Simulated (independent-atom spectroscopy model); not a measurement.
**X-ray reflectivity of InSb / Pd / Al₂O₃**

Simulated: specular X-ray reflectivity by Parratt recursion with Névot-Croce roughness and Henke factors; no beam divergence or background; θ is the grazing angle of incidence, not 2θ. Photon energy 8047.8 eV; layers from the top.

```
layer  density (g/cm³)  thickness (nm)  roughness of its top (nm)
 InSb             5.17            27.4                       0.16
   Pd            10.63            36.3                       0.41
Al₂O₃             3.95       substrate                       0.95
```

(θ (°), log₁₀ R): (0.070, -0.02), (0.090, -0.03), (0.110, -0.04), (0.130, -0.04), (0.150, -0.05), (0.170, -0.06), (0.190, -0.07), (0.210, -0.09), (0.230, -0.11), (0.250, -0.13), (0.270, -0.17), (0.290, -0.25), (0.310, -0.45), (0.330, -1.17), (0.350, -0.61), (0.370, -0.56), (0.390, -0.98), (0.410, -1.35), (0.430, -0.74), (0.450, -0.79), (0.470, -1.08), (0.490, -1.97), (0.510, -3.50), (0.530, -1.73), (0.550, -1.44), (0.570, -1.65), (0.590, -1.63), (0.610, -1.90), (0.630, -3.43), (0.650, -2.84), (0.670, -2.62), (0.690, -1.99), (0.710, -1.86), (0.730, -2.21), (0.750, -2.63), (0.770, -2.80), (0.790, -3.97), (0.810, -2.63), (0.830, -2.40), (0.850, -2.56), (0.870, -2.48), (0.890, -2.47), (0.910, -2.98), (0.930, -5.14), (0.950, -3.39), (0.970, -3.26), (0.990, -2.81), (1.010, -2.59), (1.030, -2.76), (1.050, -3.28), (1.070, -3.64), (1.090, -4.35), (1.110, -3.81), (1.130, -3.07), (1.150, -2.96), (1.170, -3.12), (1.190, -3.20), (1.210, -3.32), (1.230, -3.96), (1.250, -4.61)

The reflectivity stays below one half from 0.31° on. Away from its ends the grid shows 8 minima deeper than 0.02 in log₁₀ R, and log₁₀ R is -4.6 at 1.25°. Above the critical angle this step would barely resolve the fastest fringes.
